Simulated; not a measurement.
## AcTl₂ (MoSi2-type structure)

Method: PBE, scalar-relativistic; no spin polarisation; PAW, 600 eV, Γ-centred 12×12×12 mesh, 0.05 eV Gaussian smearing; PAW files: the program's generated set soft_2.

```yaml
crystal:
  lattice:
    - [-1.99948, 1.99948, 6.20623]
    - [1.99948, -1.99948, 6.20623]
    - [1.99948, 1.99948, -6.20623]
  atoms:
    - { symbol: Ac, position: [0.00000, 0.00000, 0.00000] }
    - { symbol: Tl, position: [0.32005, 0.32005, 0.00000] }
    - { symbol: Tl, position: [0.67995, 0.67995, 0.00000] }
```

The structure was built from a prototype; whether the compound forms in it isn't claimed.

The geometry was relaxed with PBE and stays fixed; the gap of the first row includes a band path, the others are on their meshes. A negative pressure means that the level wants a smaller cell.

```tsv
level	k-mesh	gap (eV)	P (GPa)	f electrons (Löwdin)	rough cost (core-min)
PBE	12×12×12	metal	0.0	0.35	–
LDA	12×12×12	metal	-4.1	0.35	1.8
```

Question: Give the gap and the pressure for PBEsol (12×12×12).

Answer: Gap zero (metallic), pressure -2.6 GPa; cost roughly 100 core-seconds.

**Reading the ladder.**

To first order a pressure P at this geometry moves the equilibrium volume by ΔV/V ≈ P/B0, with B0 = 36 GPa from PBE's equation of state: PBEsol −2.63/35.6 = −7.4 %, about 30.6 Å³/atom; LDA −4.09/35.6 = −11.5 %, about 29.3 Å³/atom (from 33.08). These are estimates, not relaxations, and those over 6 % overshoot where the cell shrinks, since it stiffens.

The pressures rise from LDA over PBEsol to PBE. The gradient terms favour an uneven density and so weaken the binding; PBEsol's are smaller than PBE's, and LDA has none.

No row holds spin–orbit coupling, which matters for elements this heavy.

Pressures are a third of the stress tensor's trace; costs are rough, on shared cores.
